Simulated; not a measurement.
## Is this Ti₃Br stable against decomposition?

All numbers below come from DFT PBE, scalar-relativistic, plane waves, PAW. All cells share a 420 eV cutoff and Γ-centred k meshes spaced at most about 0.3 Å⁻¹ (about 0.25 or finer for metals, 2π included). Spin is collinear in cells that carry moments; the others ran without spin or lost their moments.

Formation energies are uncorrected and refer to the elements' standard structures at the same level. The references include crystalline Br.

All energies are static (0 K, no zero-point motion). Weakly bound directions are ill-defined at this level, which has no dispersion term (TiBr3 P-1). In such compounds of Ti a zero gap at this level may well be an artefact, since no Hubbard U is applied. The reference form of Br is held partly by dispersion forces, which this level lacks. Another magnetic order may lie lower.

The competitors are the elements and 3 reference phases of this chemical system (from databases or known types: TiBr2, TiBr3, TiBr4), relaxed at the same level; some compounds that the Crystallography Open Database lists (Ti7Br16) aren't among them, so the margin is a lower bound.

The candidate was reached from: CrFe3 type (Fm-3m).

```
CELL_PARAMETERS angstrom
0.00000 3.26661 3.26661
3.26661 0.00000 3.26661
3.26661 3.26661 0.00000
ATOMIC_POSITIONS crystal
Ti 0.75000 0.75000 0.75000
Ti 0.25000 0.25000 0.25000
Ti 0.50000 0.50000 0.50000
Br 0.00000 0.00000 0.00000
```

Q: Where does it stand against these competitors?

A: Not stable. Its formation energy is 0.471 eV/atom. The lowest competing mixture at this composition is this:

| phase | space group | source | share of atoms | ΔE_f (eV/atom) |
| --- | --- | --- | --- | --- |
| Ti | - | element | 0.6667 | -0.0055 |
| TiBr3 | P-1 (No. 2) | COD | 0.3333 | -1.231 |

The lowest database cell of Ti (-0.0055) lies slightly below the reference, hence the non-zero entry.

The mixture lies at -0.414 eV/atom, and the candidate lies at least 0.89 eV/atom above it (0.88 eV/atom from unrounded values). The candidate matches no cell in the subsets of the Crystallography Open Database and the Materials Project at hand. A phase this far over the hull is unlikely to be made. Shaken at random and relaxed again it fell by 0.49 eV/atom, so it probably isn't a firm minimum. It has the BiF3 (D0_3) type.
